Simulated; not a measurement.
Input and command of a calculation (plane waves; scalar-relativistic PAW potentials unless the input names others):

```yaml
crystal:
  lattice:
    - [5.8284078708, 0.0, 0.0]
    - [0.0, 0.0, -7.8018262564]
    - [-2.9142039354, 8.7426118061, 3.9009131282]
  atoms:
    - { symbol: K, position: [0.1481952174, 0.398276231, 0.2963904348] }
    - { symbol: K, position: [0.8518047826, 0.1018857962, 0.7036095652] }
    - { symbol: K, position: [0.1713603393, 0.9238436151, 0.3427206787] }
    - { symbol: K, position: [0.8286396607, 0.5811229364, 0.6572793213] }
    - { symbol: K, position: [0.5, 0.741219799, 0.0] }
    - { symbol: H, position: [0.1945587293, 0.4043188185, 0.7853962949] }
    - { symbol: H, position: [0.8647044744, 0.0423507226, 0.1333808156] }
    - { symbol: H, position: [0.5381902577, 0.7551764513, 0.4831851356] }
    - { symbol: H, position: [0.2686763413, 0.0423507226, 0.1333808156] }
    - { symbol: H, position: [0.944994878, 0.7551764513, 0.4831851356] }
    - { symbol: H, position: [0.5908375655, 0.4043188185, 0.7853962949] }
    - { symbol: H, position: [0.8054412707, 0.6189225236, 0.2146037051] }
    - { symbol: H, position: [0.4618097423, 0.2719913156, 0.5168148644] }
    - { symbol: H, position: [0.1352955256, 0.908969907, 0.8666191844] }
    - { symbol: H, position: [0.4091624345, 0.6189225236, 0.2146037051] }
    - { symbol: H, position: [0.055005122, 0.2719913156, 0.5168148644] }
    - { symbol: H, position: [0.7313236587, 0.908969907, 0.8666191844] }
    - { symbol: Pt, position: [0.675066294, 0.6886586227, 0.350132588] }
    - { symbol: Pt, position: [0.324933706, 0.3385260347, 0.649867412] }
    - { symbol: Pt, position: [0.0, 0.9730074879, 0.0] }
total_charge: -1
basis:
  ecutwfc: 420
kpoints:
  mp_grid: { grid: [4, 4, 4], shift: [0.5, 0.5, 0.5] }
hamiltonian:
  xc: pbe
scf:
  occupations: { method: gaussian, width: 0.05 }
  mixing: { algorithm: anderson, beta: 0.7 }
output:
  forces: true
  eigenvalues: true
  stress: true
```

```bash
dft run input.yaml --threads 4 --pin off --max-ram 9216MiB --backend cpu --events-out ev --progress --plain --runs-dir out
```

Abridged log:
```
Warning: crystal.symmetry: narrowed to the stabiliser of the k-point mesh — unitary ops 4 → 2; excluded 2 operations that carry a point of the 4×4×4 mesh (shift [0.5, 0.5, 0.5]) off the mesh (the run samples exactly the mesh kpoints.mp_grid names, as under crystal.symmetry.detect: false, and its converged state has the mesh's symmetry, not the crystal's; ε∞, the Born charges and the force constants of a linear response (`dielectric:` by the response, `phonons.method: dfpt`) are averaged over those of the crystal's operations that the state keeps within a tolerance, where `mesh_tensors`, `unave ...
Basis set: ecut = 420 eV, 7793 PW (Γ), exchange–correlation on 80×108×144 points (8 copies of the dense FFT grid, shifted against one another)
Bands: 76, of which v1, the nominal top of the filled ones, is band 56 counted from 1 (55 counted from 0)
Symmetry: 2 space group operations
k-points: 20 of 64 (time reversal used)
SCF iter   1: F=—  HF=-45453.068734 eV  |F-HF|=—  |Δ(HF+E_count)|=         —  Δρ=2.73e-2  dr2=5.06e0  ethr=1.77e-3  ⟨swp⟩=7.0  Hψ=6660  notcnv=0  defer=152
SCF iter   2: F=—  HF=-45452.649682 eV  |F-HF|=—  |Δ(HF+E_count)|=   4.19e-1  Δρ=2.35e-2  dr2=3.26e0  ethr=1.77e-3  ⟨swp⟩=3.3  Hψ=3160  notcnv=0  defer=262  κ⁻¹=1.0e0(r=1)
SCF iter   3: F=—  HF=-45451.922057 eV  |F-HF|=—  |Δ(HF+E_count)|=   7.28e-1  Δρ=1.50e-3  dr2=1.95e-2  ethr=1.77e-3  ⟨swp⟩=3.0  Hψ=2290  notcnv=0  defer=129  κ⁻¹=1.6e-2(r=2)
automatic band count: iteration 3 solves 69 bands in place of 76: the levels show a gap, and the empty bands left out lie too high to hold charge; the band table lists the bands solved (type scf.n_extra_bands for more)
SCF iter   4: F=—  HF=-45451.920381 eV  |F-HF|=—  |Δ(HF+E_count)|=   1.68e-3  Δρ=5.90e-4  dr2=3.45e-3  ethr=1.74e-5  ⟨swp⟩=3.0  Hψ=2502  notcnv=0  defer=49  κ⁻¹=2.8e-4(r=3)
automatic band count: iteration 4 solves 65 bands in place of 69: the levels show a gap, and the empty bands left out lie too high to hold charge; the band table lists the bands solved (type scf.n_extra_bands for more)
SCF iter   5: F=—  HF=-45451.920998 eV  |F-HF|=—  |Δ(HF+E_count)|=   6.17e-4  Δρ=1.60e-4  dr2=2.33e-4  ethr=3.08e-6  ⟨swp⟩=2.0  Hψ=1807  notcnv=0  defer=49  κ⁻¹=2.7e-5(r=4)
SCF iter   6: F=—  HF=-45451.921305 eV  |F-HF|=—  |Δ(HF+E_count)|=   3.07e-4  Δρ=9.87e-5  dr2=5.20e-5  ethr=2.08e-7  ⟨swp⟩=2.0  Hψ=1725  notcnv=0  defer=49  κ⁻¹=1.0e-5(r=5)
SCF iter   7: F=—  HF=-45451.921367 eV  |F-HF|=—  |Δ(HF+E_count)|=   6.12e-5  Δρ=4.90e-5  dr2=1.49e-5  ethr=4.65e-8  ⟨swp⟩=2.0  Hψ=1780  notcnv=0  defer=49  κ⁻¹=4.6e-6(r=6)
SCF iter   8: F=—  HF=-45451.921392 eV  |F-HF|=—  |Δ(HF+E_count)|=   2.53e-5  Δρ=1.22e-5  dr2=8.03e-7  ethr=1.33e-8  ⟨swp⟩=2.0  Hψ=1806  notcnv=0  defer=49  κ⁻¹=2.8e-7(r=7)
SCF iter   9: F=—  HF=-45451.921396 eV  |F-HF|=—  |Δ(HF+E_count)|=   3.95e-6  Δρ=6.18e-6  dr2=1.88e-7  ethr=8.93e-11  ⟨swp⟩=11.9  Hψ=5520  notcnv=0  κ⁻¹=4.6e-8(r=7)
SCF iter  10: F=-45451.921396 eV  HF=-45451.921396 eV  |F-HF|=2.13e-8  |Δ(HF+E_count)|=   5.02e-7  Δρ=1.30e-6  dr2=9.12e-9  ethr=8.93e-11  ⟨swp⟩=5.0  Hψ=4660  notcnv=0
SCF 1 converged in 10 iterations: F = -45451.921396 eV  dr2 = 9.12e-9
SCF converged after 10 iterations
Stability not checked: this state was not tested for a lower state beside it, because the mixer in use, unlike msr1, does not test its closes by its own steps (another_mixer; see scf.mixing.algorithm and scf.lower_state_search)
Free energy (F): -45451.921396 eV
Harris-Foulkes:  -45451.921396 eV  (|F-HF|=2.13e-8)
Internal energy: -45451.921396 eV  (E = F + TS)
E sigma→0 (E₀):  -45451.921396 eV
Fermi energy:    3.094205 eV
--- Forces (eV/Å), atoms counted from 1 ---
  atom   1  K      0.00000079     0.00377388    -0.00338669
  atom   2  K      0.00000079    -0.00377388    -0.00338669
  atom   3  K     -0.00000062    -0.00716985     0.00062891
  atom   4  K     -0.00000062     0.00716985     0.00062891
  atom   5  K      0.00000141     0.00000000     0.00120484
  atom   6  H     -0.00666177     0.00878891    -0.00252178
  atom   7  H     -0.00207077     0.00848645     0.00228628
  atom   8  H     -0.00348552     0.00500286     0.00006722
  atom   9  H      0.00207081     0.00848613     0.00228410
  atom  10  H      0.00348516     0.00500016     0.00006559
  atom  11  H      0.00666080     0.00879097    -0.00252366
  atom  12  H      0.00666080    -0.00879097    -0.00252366
  atom  13  H      0.00348516    -0.00500016     0.00006559
  atom  14  H      0.00207081    -0.00848613     0.00228410
  atom  15  H     -0.00666177    -0.00878891    -0.00252178
  atom  16  H     -0.00348552    -0.00500286     0.00006722
  atom  17  H     -0.00207077    -0.00848645     0.00228628
  atom  18  Pt    -0.00000007     0.00629307    -0.00334475
  atom  19  Pt    -0.00000007    -0.00629307    -0.00334475
  atom  20  Pt     0.00000053     0.00000000     0.01169476
--- Stress (GPa, compression-positive) ---
       -1.179438       0.000000       0.000004
        0.000000      -1.021920       0.000000
        0.000004       0.000000      -1.039785
  P = ⅓ Tr σ = -1.0804 GPa (-10.804 kbar)
```

Apart from outputs, empty bands and the relaxation, which only the reference makes, the input differs from a reference run on usual settings in scf.mixing.algorithm: not typed → "anderson"; scf.mixing.beta: not typed → 0.7; kpoints.mp_grid.shift: not typed → [0.5, 0.5, 0.5]. The reference, at the same geometry, ended its own course with pressure -1.08 GPa (with the neutralising background of the charged cell), largest force 0.012 eV/Å, gap on the mesh 2.61 eV. This run converged in 10 SCF iterations with an energy at zero smearing 0.01 meV/atom below the reference's, pressure -1.08 GPa (with the neutralising background of the charged cell), largest force 0.012 eV/Å, gap on the mesh 2.74 eV.

Time: 20 s on 4 threads of Intel(R) Xeon(R) Platinum 8375C CPU @ 2.90GHz (Ice Lake), with other jobs on the host, peak memory 1.2 GiB.